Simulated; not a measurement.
Problem. TlI (CsCl type, space group No. 221) is relaxed with r²SCAN+D4 (plane waves, PAW). What lattice parameters of the conventional cell result?

Solution. a = 4.245 Å.

Problem. Is it a metal or does it have a gap at this level?

Solution. A gap of 2.07 eV, indirect.

Space group Pm-3m (CsCl type). The workflow started from a Materials Project entry (that database holds measured and hypothetical structures alike); the Crystallography Open Database files this formula in space group No. 221, but the cells were not matched. Its standing as an ambient phase is unchecked. Symmetry was held in the r²SCAN+D4 relaxation; whether a distortion lowers the energy is not shown. Scalar-relativistic: spin–orbit coupling is off unless named, which matters more the heavier the elements.

Potentials: the later of the program's two PAW sets.
